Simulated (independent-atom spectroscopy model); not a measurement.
**GdMnO₃: X-ray fluorescence**

Material: GdMnO₃, density 7.547 g/cm³ (from a DFT-relaxed cell). Simulated primary fluorescence of a thick homogeneous sample (Sherman equation, xraylib cascade cross sections); no secondary enhancement or detector response. Only a fixed set of main lines is modelled (Kα, Kβ; from Sc Lℓ, Lη, Lα, Lβ1-4,6,15, Lγ1-3; from Gd Mα and Mβ, which are rough), and Siegbahn partners within 80 eV are merged at their weighted mean. Lines under 1 keV or 0.3 % are left out.

Input settings:

```yaml
task: "xrf"
elements: ["Gd", "Mn", "O"]
counts: [1, 1, 3]
density: 7.547   # g/cm^3
photon_energy: 17.479   # keV
incidence_angle: 45   # deg
take_off_angle: 45   # deg
```

Conditions: 17.479 keV photons, incidence 45°, take-off 45° from the surface.

| energy (keV) | assignment | relative intensity | depth (μm) |
| --- | --- | --- | --- |
| 1.185 | Gd Mα1,2 | 0.38 | 0.34 |
| 5.362 | Gd Lℓ | 3.2 | 3.6 |
| 5.895 | Mn Kα1,2 | 81.6 | 4.4 |
| 6.050 | Gd Lη | 1.7 | 4.7 |
| 6.054 | Gd Lα1,2 | 100.0 | 4.7 |
| 6.490 | Mn Kβ1,3 | 13.2 | 5.3 |
| 6.687 | Gd Lβ4 | 11.3 | 3.8 |
| 6.713 | Gd Lβ1 | 51.5 | 3.9 |
| 6.832 | Gd Lβ3 | 16.8 | 4.0 |
| 6.867 | Gd Lβ6 | 0.84 | 4.0 |
| 7.102 | Gd Lβ2,15 | 15.8 | 4.3 |
| 7.790 | Gd Lγ1 | 7.3 | 3.1 |
| 8.098 | Gd Lγ2,3 | 4.8 | 2.7 |

The depth is the 1/e sampling depth of each line in this geometry.

No peak is listed for O: its lines are not excited, lie outside the range or fall under the cut.
